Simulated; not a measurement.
In r²SCAN (plane waves, PAW), ZrTiO4 in the orthorhombic phase (Pbcn; Zr on 4c, Ti on 4c, O on 8d, O on 8d) relaxes to a = 4.715 Å, b = 11.825 Å, c = 4.945 Å. Zr has 6 nearest neighbours from 2.05 Å (octahedral); Ti has 6 nearest neighbours from 1.90 Å (octahedral); O on 8d has 3 nearest neighbours from 1.94 Å (trigonal planar). Against the elements it lies at -3484 meV/atom, with no fitted shifts.

The Kohn–Sham gap is 3.59 eV (indirect). The screened hybrid HSE06 puts the gap at 4.75 eV. Gap from r²SCAN with spin–orbit coupling: 3.59 eV. Electrons at the band edge weigh 1.2, 1.9, 1.9 mₑ (principal values). The hole mass is 1.5, 2.4, 2.4 mₑ (principal values). The magnetic state found is non-magnetic (starting moments vanished).

An equation-of-state fit gives a bulk modulus of 208 GPa. Bader charges are Zr +2.73, Ti +2.35, O -1.27 e.

The start of the workflow was typed in or built on a structure type; neither database checked (COD, Materials Project) lists it. Whether it is the stable phase at ambient conditions was not checked. The cell was relaxed with r²SCAN under the symmetry of its start; whether a distortion lowers the energy is not shown. The workflow began spin-polarised and lost its moments. The references are the lowest solids computed at this level, not always the standard phases (solids in place of the gases). Scalar-relativistic: spin–orbit coupling is off unless named, which matters more the heavier the elements.

Potentials: the later of the program's two PAW sets.
